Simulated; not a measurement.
An input for a plane-wave PAW code:

```yaml
crystal:
  lattice:
    - [4.365689809, 0.0, 0.0]
    - [-2.1828449045, 3.7807982797, 0.0]
    - [0.0, 0.0, 4.2606969594]
  atoms:
    - { symbol: Pa, position: [0.0, 0.0, 0.0], spin: 2.0 }
    - { symbol: Bi, position: [0.6666666667, 0.3333333333, 0.5] }
basis:
  ecutwfc: 420
  ecutrho_ratio: 4
kpoints:
  mp_grid: { grid: [6, 6, 4] }
hamiltonian:
  xc: pbesol
scf:
  occupations: { method: gaussian, width: 0.05 }
output:
  forces: true
  stress: true
  eigenvalues: true
  populations: true
magnetization:
  spin_polarized: true
```

This is a trial structure: such lanthanide and actinide compounds mostly take the rock-salt structure.

**Question.** Predict the main results.

**Answer.** Pressure -7.8 GPa, gap on the mesh zero (metallic), site spin moments Pa 1.23 μB (PBEsol, scalar-relativistic).

The output:

```
band count auto-derived: 24 (N_el = 28.0; filled up to band 14; 19 by the electrons, moments and atoms)
Pseudopotentials: kind: paw
Pseudopotential: Pa, paw, valence charge 13, recommended cutoff 420 eV (normal), Pa.paw
Pseudopotential: Bi, paw, valence charge 15, recommended cutoff 420 eV (normal), Bi.paw
Crystal: 2 atoms, lattice volume = 70.326 Å³
Basis set: ecut = 420 eV, 1377 PW (Γ), exchange–correlation on 60×60×60 points (8 copies of the dense FFT grid, shifted against one another)
Bands: 24, of which v1, the nominal top of the filled ones, is band 14 counted from 1 (13 counted from 0)
Symmetry: 12 space group operations
Space group: P-6m2 (ITA 187), of the structure as read, at distance tolerance 4.1e-5 Å
Magnetic group: BNS 187.209 (UNI 1439), of the structure as read, at distance tolerance 4.1e-5 Å
k-points: 21 of 144 (time reversal used)
Initial density: superposition of atomic densities (chi_scale 0.1, normalization cell)
Starting moments: Σ|m| = 2 μB on 1 of 2 sites
Initial wavefunctions: pseudopotential atomic-orbital guess
Functional: x = pbesol(κ = 0.804, μ = 0.12346), c = pbesol(β = 0.046)
iter 1 solved again at ethr=2.06e-3 eV; its pass at ethr=3.10e-3 eV (dr2=5.76e-1 eV) is discarded
```

```
SCF iter   1: F=—  HF=-25708.474904 eV  |F-HF|=—  |Δ(HF+E_count)|=         —  Δρ=2.15e-2 (↑2.15e-2 ↓1.24e-2)  dr2=5.75e-1  dr2_m=1.14e-1  M=1.427 μB ∫|m|=1.492 μB  β_m=0.30  ethr=2.06e-3  ⟨swp⟩=1.0  Hψ=5801  notcnv=0
Mixer restart at iter 1: flushing history
SCF iter   2: F=—  HF=-25708.416652 eV  |F-HF|=—  |Δ(HF+E_count)|=   5.83e-2  Δρ=1.51e-2 (↑1.51e-2 ↓9.25e-3)  dr2=3.24e-1  dr2_m=5.43e-2  M=1.444 μB ∫|m|=1.513 μB  β_m=0.65  ethr=2.05e-3  ⟨swp⟩=2.0  Hψ=1377  notcnv=0
SCF iter   3: F=—  HF=-25708.357886 eV  |F-HF|=—  |Δ(HF+E_count)|=   5.88e-2  Δρ=3.60e-3 (↑3.60e-3 ↓2.12e-3)  dr2=1.56e-2  dr2_m=2.71e-3  M=1.541 μB ∫|m|=1.623 μB  β_m=0.82  ethr=1.16e-3  ⟨swp⟩=2.6  Hψ=1876  notcnv=0  defer=9
SCF iter   4: F=—  HF=-25708.389985 eV  |F-HF|=—  |Δ(HF+E_count)|=   3.21e-2  Δρ=2.88e-3 (↑2.88e-3 ↓1.28e-3)  dr2=6.90e-3  dr2_m=2.06e-3  M=1.674 μB ∫|m|=1.760 μB  β_m=0.91  ethr=5.59e-5  ⟨swp⟩=2.0  Hψ=2123  notcnv=0  defer=54
SCF iter   5: F=—  HF=-25708.404361 eV  |F-HF|=—  |Δ(HF+E_count)|=   1.44e-2  Δρ=1.63e-3 (↑1.63e-3 ↓1.57e-3)  dr2=5.17e-4  dr2_m=1.50e-3  M=1.718 μB ∫|m|=1.827 μB  β_m=0.92  ethr=2.46e-5  ⟨swp⟩=2.1  Hψ=1966  notcnv=0  defer=54
SCF iter   6: F=—  HF=-25708.404765 eV  |F-HF|=—  |Δ(HF+E_count)|=   4.04e-4  Δρ=5.10e-4 (↑5.10e-4 ↓3.65e-4)  dr2=2.08e-4  dr2_m=7.48e-5  M=1.705 μB ∫|m|=1.812 μB  β_m=0.96  ethr=1.85e-6  ⟨swp⟩=2.4  Hψ=1566  notcnv=0  defer=53
SCF iter   7: F=—  HF=-25708.404899 eV  |F-HF|=—  |Δ(HF+E_count)|=   1.34e-4  Δρ=2.29e-4 (↑2.29e-4 ↓1.06e-4)  dr2=2.67e-5  dr2_m=1.15e-5  M=1.702 μB ∫|m|=1.809 μB  β_m=0.98  ethr=7.43e-7  ⟨swp⟩=2.0  Hψ=1600  notcnv=0  defer=53
SCF iter   8: F=—  HF=-25708.404946 eV  |F-HF|=—  |Δ(HF+E_count)|=   4.67e-5  Δρ=1.07e-4 (↑1.07e-4 ↓3.05e-5)  dr2=7.41e-6  dr2_m=2.31e-6  M=1.703 μB ∫|m|=1.809 μB  β_m=0.99  ethr=9.55e-8  ⟨swp⟩=2.0  Hψ=1606  notcnv=0  defer=53
SCF iter   9: F=—  HF=-25708.404952 eV  |F-HF|=—  |Δ(HF+E_count)|=   5.93e-6  Δρ=2.62e-5 (↑2.62e-5 ↓8.11e-6)  dr2=4.23e-7  dr2_m=1.15e-7  M=1.702 μB ∫|m|=1.809 μB  β_m=1.00  ethr=2.65e-8  ⟨swp⟩=2.0  Hψ=1616  notcnv=0  defer=53
SCF iter  10: F=—  HF=-25708.404952 eV  |F-HF|=—  |Δ(HF+E_count)|=   6.59e-7  Δρ=9.79e-6 (↑9.79e-6 ↓4.16e-6)  dr2=1.67e-7  dr2_m=1.07e-8  M=1.702 μB ∫|m|=1.809 μB  β_m=1.00  ethr=1.51e-9  ⟨swp⟩=2.0  Hψ=1603  notcnv=0  defer=53
SCF iter  11: F=—  HF=-25708.404953 eV  |F-HF|=—  |Δ(HF+E_count)|=   1.88e-7  Δρ=4.03e-6 (↑4.03e-6 ↓2.87e-6)  dr2=9.50e-9  dr2_m=5.89e-9  M=1.702 μB ∫|m|=1.809 μB  β_m=0.94  ethr=5.97e-10  ⟨swp⟩=2.0  Hψ=1616  notcnv=0  defer=53
SCF iter  12: F=-25708.404953 eV  HF=-25708.404953 eV  |F-HF|=7.39e-10  |Δ(HF+E_count)|=   9.18e-9  Δρ=1.23e-6 (↑1.23e-6 ↓5.34e-7)  dr2=1.70e-9  dr2_m=1.95e-10  M=1.702 μB ∫|m|=1.809 μB  ethr=3.39e-11  ⟨swp⟩=4.9  Hψ=3511  notcnv=0
```

```
SCF 1 converged in 12 iterations: F = -25708.404953 eV  dr2 = 1.70e-9
SCF converged after 12 iterations
Magnetization: 1.7022 μB (14.8511 up, 13.1489 down)
Absolute magnetization: 1.8097 μB (∫|ρ↑−ρ↓|, with the PAW one-centre terms)
Per-site moments (μB) at R_I (Å): [(1.22843, 1.36134), (-0.04466, 1.36134)]
Free energy (F): -25708.404953 eV
E sigma→0 (E₀):  -25708.399518 eV
Entropy (-TS):   -0.010869 eV (-5.434 meV/atom)
Fermi energy:    11.763172 eV
--- Forces (eV/Å), atoms counted from 1 ---
  atom   1  Pa     0.00000000     0.00000000     0.00000000
  atom   2  Bi     0.00000000     0.00000000     0.00000000
--- Stress (GPa, compression-positive) ---
       -7.801966       0.000000       0.000000
        0.000000      -7.801966       0.000000
        0.000000       0.000000      -7.761367
  P = ⅓ Tr σ = -7.7884 GPa (-77.884 kbar)
--- Löwdin populations: 2 sites ---
  site symbol       q [e]    m [muB]
     0     Pa     12.9966     1.7800
     1     Bi     14.9488    -0.0946
```

It took roughly 17 core-seconds on a shared host.

Total energies depend on the potentials used, so only differences within one code and one set of settings carry meaning.

For elements this heavy, spin–orbit coupling would shift levels and gaps; it isn't included here. Site moments are of spin, integrated over atomic spheres. No antiparallel order was tried. The k-mesh is coarse, so small energy differences aren't converged.
